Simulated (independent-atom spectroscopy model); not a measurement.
Calculated thin-foil intensities (RBEB ionisation, xraylib yields and rates) for an ideal detector. Only a fixed set of main lines is modelled (Kα, Kβ; from Sc Lℓ, Lη, Lα, Lβ1-4,6,15, Lγ1-3; from Gd Mα and Mβ, which are rough), and Siegbahn partners within 80 eV are merged at their weighted mean. Lines under 0.5 % are left out. Conditions: 200 keV beam, spectrum up to 20 keV.

Question: Which composition gives this spectrum?

```tsv
energy (keV)	relative intensity
1.740	24.7
1.836	0.68
2.503	3.7
2.660	1.1
2.838	100.0
2.990	37.1
3.062	8.6
3.087	0.69
3.172	8.1
3.329	3.1
3.553	1.5
4.289	0.53
4.838	13.5
5.263	6.0
5.276	0.91
5.363	1.4
5.613	2.2
6.054	0.99
6.335	0.54
```

In this model the signal per atom, relative to the largest, is 0.822 for the peak at 1.740, 1.00 for the peak at 2.838, 0.902 for the peak at 4.838.

A. CeSiPd
B. Ce₃Si₆Pd₂₀
C. Ce₂Si₅Pd₃
D. CeSiPd₂

Answer: B. Assignments: 1.740 Si Kα1,2, 1.836 Si Kβ1,3, 2.503 Pd Lℓ, 2.660 Pd Lη, 2.838 Pd Lα1,2, 2.990 Pd Lβ1, 3.062 Pd Lβ3,4, 3.087 Pd Lβ6, 3.172 Pd Lβ2,15, 3.329 Pd Lγ1, 3.553 Pd Lγ2,3, 4.289 Ce Lℓ, 4.838 Ce Lα1,2, 5.263 Ce Lβ1, 5.276 Ce Lβ4, 5.363 Ce Lβ3, 5.613 Ce Lβ2,15, 6.054 Ce Lγ1, 6.335 Ce Lγ2,3. Intensity over signal per atom gives Si 24.7/0.822 ≈ 30, Pd 100.0/1.00 ≈ 100, Ce 13.5/0.902 ≈ 15, in the ratio 6 : 20 : 3.
